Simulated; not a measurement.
With HSE06 (plane waves, PAW), Co₂N in the orthorhombic phase (Pnnm; Co on 4g, N on 2a) relaxes to a = 4.064 Å, b = 4.674 Å, c = 2.745 Å. N has 6 nearest neighbours from 1.86 Å (octahedral).

Electronic character: metallic (no gap). The magnetic state found is non-magnetic (starting moments vanished).

The workflow started from an entry of the Crystallography Open Database (COD). Its standing as an ambient phase is unchecked. The cell keeps a stress of up to 0.5 GPa. Symmetry was held in the HSE06 relaxation; its stability against distortions is not shown here. The workflow began spin-polarised and lost its moments. The hybrid run found no gap, on a coarse k-mesh.

Potentials: the later of the program's two PAW sets.
